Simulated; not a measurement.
Polymorphs of Al, each relaxed with plane-wave PAW PBEsol:

A: Fd-3m
a = 7.4297 Å, b = 7.4297 Å, c = 7.4297 Å, α = 90.00°, β = 90.00°, γ = 90.00°

| atom | site | symmetry | x | y | z |
|---|---|---|---|---|---|
| Al | 8a | -43m | 0.0000 | 0.0000 | 0.0000 |
| Al | 16d | .-3m | 0.6250 | 0.6250 | 0.6250 |

B: fcc (Cu type) (Fm-3m)
a = b = c = 4.0140 Å, α = β = γ = 90.00°

```csv
atom,site,symmetry,x,y,z
Al,4a,m-3m,0.0000,0.0000,0.0000
```

C: bcc (W type) (Im-3m)
a = b = c = 3.2131 Å, α = β = γ = 90.00°

| atom | site | symmetry | x | y | z |
|---|---|---|---|---|---|
| Al | 2a | m-3m | 0.0000 | 0.0000 | 0.0000 |

Q: Rank these by energy per atom at 0 K (lowest first), as PBEsol gives it.

A: B (+0 meV/atom), C (+98 meV/atom), A (+166 meV/atom)

Typed or built starts, not in the databases checked: A. Not the usual ambient phase: A; C. Unstable at this level: A; C. All cells were relaxed under the symmetry of their starts (and spin orders); stability against distortions was not tested throughout.

Energies hold the estimated change up to a 700 eV cutoff; steps of a few meV lie near the error of the meshes.

Potentials: the earlier of the program's two PAW sets. The files were generated under PBE; for other functionals the program regenerates the frozen cores, and for LDA and PBEsol the local potential too.
